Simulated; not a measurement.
The end point of a relaxation of Ti. Space group P6₃/mmc (No. 194), hcp (Mg type). These are r2SCAN (plane waves to 500 eV, PAW, scalar-relativistic) values and carry that method's errors.

Space group P6₃/mmc (No. 194); a = 2.9363 Å, b = 2.9363 Å, c = 4.6372 Å, α = 90.00°, β = 90.00°, γ = 120.00°

| atom | site | symmetry | x | y | z |
|---|---|---|---|---|---|
| Ti | 2d | -6m2 | 0.6667 | 0.3333 | 0.2500 |

For Ti, the volume per atom is 17.31 Å³ and the band gap is no gap (metallic). The density of states at the Fermi level comes out as about 0.85 states/eV/atom (0.05 eV Fermi–Dirac broadening, 18×18×10 k-mesh). The shortest distances is Ti–Ti 2.87 Å. The k-mesh is 18×18×10.

No spin polarisation in the result.

The run could not lose the symmetry of its start; a randomly shaken copy of 2 atoms returns to this structure.

All atoms sit on sites fixed by symmetry, so only the cell could relax.
